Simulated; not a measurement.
Run, GdAg

input.yaml

```yaml
crystal:
  lattice:
    - [3.64020347, 3.64020347, 0.0]
    - [0.0, 3.64020347, 3.64020347]
    - [3.64020347, 0.0, 3.64020347]
  atoms:
    - { symbol: Ag, position: [0.0, 0.0, 0.0] }
    - { symbol: Ag, position: [0.5, 0.5, 0.5] }
    - { symbol: Gd, position: [0.25, 0.25, 0.25], spin: 7.0 }
    - { symbol: Gd, position: [0.75, 0.75, 0.75], spin: 7.0 }
kpoints:
  mp_grid: { grid: [4, 4, 4], shift: [0.0, 0.0, 0.0] }
  band_path:
    path:
      - [0.0, 0.0, 0.0]
      - [0.5, 0.5, 0.0]
      - [1.0, 0.5, 0.5]
      - [0.0, 0.0, 0.0]
      - [1.0, 1.0, 1.0]
      - [0.5, 0.5, 0.0]
    npoints: 10
magnetization:
  spin_polarized: true
scf:
  occupations: { method: fermi_dirac, width: 0.1016 }
  lower_state_search: "off"
  max_iter: 200
hamiltonian:
  pseudopotentials: { kind: paw }
  xc: pbe
  hubbard:
    projectors: all-electron-ortho-atomic
    sites: [{ species: Gd, l: f, u_eff: 4.94 }]
basis:
  ecutwfc: 420
  fft_grid_basis: typed
output:
  forces: true
  stress: true
  eigenvalues: true
  bader: true
  populations: true
  elf: true
  write_potential: true
  volumetric_format: npy
  dos:
    e_range: [-12, 8]
    de: 0.05
    projected: { site_lists: { Ag: [Ag], Gd: [Gd] } }
checkpoint:
  read: saved_state
```

The saved state is an earlier solution for the same cell, perhaps on another mesh. Magnetic state (reached from a saved solution, and it need not be the lowest): Gd3 up, Gd4 up.

Output (shortened):

```
SCF iter   1: F=—  Δρ=1.34e-3  dr2=2.07e-3  dr2_m=3.25e-4  M=14.916 μB ∫|m|=14.941 μB
SCF iter   2: F=—  Δρ=8.11e-4  dr2=6.49e-4  dr2_m=9.40e-5  M=14.907 μB ∫|m|=14.931 μB
SCF iter   3: F=—  Δρ=2.39e-4  dr2=4.54e-5  dr2_m=7.73e-6  M=14.904 μB ∫|m|=14.928 μB
SCF iter   4: F=—  Δρ=7.13e-5  dr2=4.40e-6  dr2_m=6.00e-7  M=14.903 μB ∫|m|=14.927 μB
SCF iter   5: F=—  Δρ=5.91e-5  dr2=1.75e-6  dr2_m=3.18e-8  M=14.902 μB ∫|m|=14.927 μB
SCF iter   6: F=—  Δρ=4.71e-5  dr2=1.58e-6  dr2_m=2.78e-8  M=14.902 μB ∫|m|=14.927 μB
SCF iter   7: F=—  Δρ=1.48e-5  dr2=3.58e-7  dr2_m=2.42e-9  M=14.902 μB ∫|m|=14.927 μB
SCF iter   8: F=-33846.5951 eV  Δρ=3.47e-6  dr2=4.06e-8  dr2_m=6.14e-10  M=14.903 μB ∫|m|=14.927 μB
Magnetization: 14.9026 μB (44.4513 up, 29.5487 down)
Absolute magnetization: 14.9337 μB (∫|ρ↑−ρ↓|, with the PAW one-centre terms)
Spin contamination: 0.0227 ħ² per cell (⟨S²⟩ above its minimum at these occupations)
Per-site moments (μB) at R_I (Å): [(0.0189, 1.3004), (0.0189, 1.3004), (7.2150, 1.3004), (7.2150, 1.3004)]
Free energy (F): -33846.5951 eV
Harris-Foulkes:  -33846.5951 eV  (|F-HF|=8.11e-9)
Internal energy: -33846.4754 eV  (E = F + TS)
E sigma→0 (E₀):  -33846.5353 eV
Entropy (-TS):   -0.1197 eV (-29.936 meV/atom)
Fermi energy:    14.9007 eV
--- Per-component energies (eV) ---
  E_band       = -604.7151
  E_kinetic    = 1864.5786
  E_local      = -8927.8140  (includes V_loc(G=0)·N_el)
  E_nonlocal   = 725.9025
  E_hartree    = 3884.4975
  E_xc         = -839.9320
  E_vxc        = -980.3187  (∫ρ·V_xc dr)
  E_hubbard    = 0.0988  (on-site DFT+U / exact-exchange correction)
  E_vhub       = -34.4546  (the Hubbard potential's part of the band-sum identity)
  E_paw        = -20695.8509  (= ΣΔE_a)
  E_vpaw       = -1021.6080  (= ΣTr[D̂ρ^β])
  E_aug_tail   = 0.0006  (compensation charges beyond the density's cutoff)
  E_ewald      = -9857.9565
  E_smearing   = -0.1197  (= −TS)
--- Stress (GPa, compression-positive) ---
        2.1357       0.0000       0.0000
        0.0000       2.1357       0.0000
        0.0000       0.0000       2.1357
  P = ⅓ Tr σ = 2.1357 GPa (21.357 kbar)
--- Löwdin populations: 4 sites ---
  site symbol       q [e]    m [muB]
     0     Ag     18.6671    -0.0144
     1     Ag     18.6671    -0.0144
     2     Gd     18.1867     7.4625
     3     Gd     18.1867     7.4625
  spilling = 0.0040 (of n_electrons = 74.0000)
```

Caveats: the k mesh is coarse if the cell is a metal.

Cost: the run behind this (4 atoms in its input) needed 48 s of wall time on one thread (processor not recorded). The program was a development build.
